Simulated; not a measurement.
GePt, one structure, two calculations

Cell: a structure deposited in the COD whose atoms were relaxed with PBE, the cell held.

Space group Pnma (No. 62); a = 5.7320, b = 3.7010, c = 6.0880 Å.

| site | Wyckoff | site symmetry | x | y | z |
| --- | --- | --- | --- | --- | --- |
| Ge | 4c | .m. | 0.8168 | 0.7500 | 0.5879 |
| Pt | 4c | .m. | 0.9981 | 0.7500 | 0.1902 |

One atom of each set is listed.

First run. Level of theory: DFT, PBE, plane waves and PAW, scalar-relativistic, 420 eV cutoff, Γ-centred 8×13×8 k-points, Fermi–Dirac smearing 0.05 eV.

```tsv
site	V_zz (10²¹ V/m²)	η
Ge	-6.65	1.00
Pt	4.45	0.28
```

Second run. The same atoms and settings, except that the functional is LDA.

Q: Given the first result, estimate the second.

A: 

| site | V_zz | η | change of V_zz |
| --- | --- | --- | --- |
| Ge | -6.71 | 0.98 | -0.06 |
| Pt | 4.28 | 0.34 | -0.17 |

The largest change of V_zz is on Pt, from 4.45 to 4.28. In per cent, |V_zz| changes by +1 on Ge, -4 on Pt (all sites that start above 2).

The run finds no gap above 0.1 eV (a metal, or nearly one), so the gradients can move by 10 % or more with the k-mesh. Spin–orbit coupling is left out, which by the program's warning shifts gradients at and beside heavy atoms such as Pt by some per cent, and by up to a factor of two.
For the first run: At this cell the PBE pressure is 7 GPa, so with PBE the cell would grow if it were relaxed.

Of two timed runs behind this (inputs of 8 atoms), the shorter needed 76 s of wall time and the longer 2.9 min, on one thread of Intel Xeon 6975P-C (Granite Rapids). Launch command: `dft run input.yaml --threads 1 --pin off --max-ram 3072MiB --backend cpu --events-out ev --progress --plain --runs-dir out`. The hosts were shared, and the program was a development build.
